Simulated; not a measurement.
Trial structures of LuAsO4

LuAsO4 was placed in 8 structures, taken from a database of computed structures, borrowed from other compounds or built from prototypes, and relaxed with PBEsol and then r2SCAN+rVV10 in a plane-wave code, symmetry kept. Energies are static, from a final single point; gaps are the least over its mesh and special points. Computed values for non-magnetic cells; some structures come from databases, others from prototypes and may be hypothetical.

```
                            start   ends in  volume (Å³/atom)  energy, r2SCAN+rVV10 (meV/atom)  gap, r2SCAN+rVV10 (eV)     shaken (PBEsol)
               BPS4 type (No. 23)     I-42m             12.01                              140                    4.27  returns (12 atoms)
              InPS4 type (No. 82)       I-4             23.77                              314                    4.77  returns (12 atoms)
            RbAlF4 type (No. 123)    P4/mmm             11.44                              932                    0.05       falls 646 meV
             AlSbO4 type (No. 65)      Cmmm             11.38                              304                    1.23  returns (12 atoms)
               WOF4 type (No. 79)      I4mm             12.79                             1011                   metal       falls 631 meV
               VBO4 type (No. 82)       I-4             23.78                              314                    4.77  returns (12 atoms)
database cell I4_1/amd (12 atoms)  I4_1/amd             12.46                                0                    4.70  returns (12 atoms)
            NaHoF4 type (No. 123)    P4/mmm             10.55                              839                   metal       falls 612 meV
```
Energies count from the lowest cell; the last column tells what a randomly displaced small cell does when relaxed without symmetry, which tests only the distortions that fit it.

Of the symmetric cells the lowest is the one started from database cell I4_1/amd (12 atoms), which ends in I4_1/amd (No. 141), 140 meV an atom below the next (BPS4 type (No. 23)). Other structures, not tried here, could lie lower.

The start from InPS4 type (No. 82) relaxes into the same structure as VBO4 type (No. 82). The falls are PBEsol's, in meV an atom on the shaken cell's own mesh; a cell that falls isn't a minimum, and its place in the table may change once it distorts.

The cells in order of energy (the first three):
- database cell I4_1/amd (12 atoms): I4_1/amd, 12.46 Å³ an atom. Lu has 8 O at 2.24–2.38 Å; As has 4 O at 1.68 Å; O has 1 As at 1.68 Å and 2 Lu at 2.24–2.38 Å.
- BPS4 type (No. 23): I-42m, 12.01 Å³ an atom. Around Lu lie 8 O at 2.30–2.46 Å; around As lie 4 O at 1.68 Å; around O lie 1 As at 1.68 Å and 2 Lu at 2.30–2.46 Å.
- AlSbO4 type (No. 65): Cmmm, 11.38 Å³ an atom. Around Lu lie 6 O at 2.14–2.23 Å; around As lie 6 O at 1.76–1.94 Å; around O lie 1 As at 1.76 Å and 2 Lu at 2.14 Å; around O lie 2 As at 1.94 Å and 1 Lu at 2.23 Å.

The lowest symmetric cell:
```yaml
crystal:
  lattice:
    - [-3.46492, 3.46492, 3.11252]
    - [3.46492, -3.46492, 3.11252]
    - [3.46492, 3.46492, -3.11252]
  atoms:
    - { symbol: Lu, position: [0.00000, 0.00000, 0.00000] }
    - { symbol: Lu, position: [0.75000, 0.25000, 0.50000] }
    - { symbol: As, position: [0.25000, 0.75000, 0.50000] }
    - { symbol: As, position: [0.50000, 0.50000, 0.00000] }
    - { symbol: O, position: [0.50604, 0.32249, 0.18355] }
    - { symbol: O, position: [0.07249, 0.38894, 0.31645] }
    - { symbol: O, position: [0.07249, 0.75604, 0.68355] }
    - { symbol: O, position: [0.13894, 0.32249, 0.81645] }
    - { symbol: O, position: [0.67751, 0.86106, 0.18355] }
    - { symbol: O, position: [0.24396, 0.92751, 0.31645] }
    - { symbol: O, position: [0.61106, 0.92751, 0.68355] }
    - { symbol: O, position: [0.67751, 0.49396, 0.81645] }
```

The runs are scalar-relativistic, without spin-orbit coupling.

Wall-clock times with 6 to 12 atoms in the input: r2SCAN+rVV10 single point (8 runs), 12 to 47 s each on 2 threads, plus one NVIDIA H100 GPU for one of the runs; PBEsol relaxation (16 runs), 19 s to 5.6 min each on 2 threads, plus one NVIDIA H100 GPU for 9 of the runs; r2SCAN+rVV10 relaxation (8 runs), 27 s to 3.1 min each on 2 threads, plus one NVIDIA H100 GPU for one of the runs. They ran on 2 threads of AMD EPYC 7R13 (Zen 3), plus one NVIDIA H100 GPU for 11 of the runs. This isn't a like-for-like benchmark. The hosts were shared with other jobs. The program was a development build.
